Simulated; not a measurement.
C in space group Fmmm (No. 69; C on 8h) at seven volumes, DFT-r²SCAN with PAW potentials, shape and atoms relaxed at each. One row is withheld.

| V (Å³/atom) | P (GPa) |
|---|---|
| 8.495 | 3.23 |
| 8.775 | 1.74 |
| 9.055 | 0.70 |
| 9.336 | 0.01 |
| 9.616 | -0.46 |
| 9.896 | ? |
| 10.176 | -0.87 |

Q: Fit the shown pressures and predict the withheld one.

A: P = (3/2)B₀(x^(7/2) − x^(5/2))[1 + (3/4)(B′ − 4)(x − 1)] with x = (V₀/V)^(2/3). Least squares on the six rows gives V₀ = 9.333 Å³/atom, B₀ = 19.5 GPa, B′ = 13.35. At V = 9.896, x = 0.9617 and P = -0.74 GPa. The run itself gave -0.71 GPa.

The first step of the workflow began from a Materials Project structure, measured or hypothetical; the Crystallography Open Database files this formula in space group No. 69, but the cells were not matched. It is not the phase usual at ambient conditions (space group No. 194, 227). Symmetry was held in the r²SCAN relaxation; its stability against distortions is not shown here. A crystal of weakly bound layers computed without a dispersion correction: the cell and the soft elastic constants depend strongly on that.

Potentials: the later of the program's two PAW sets.
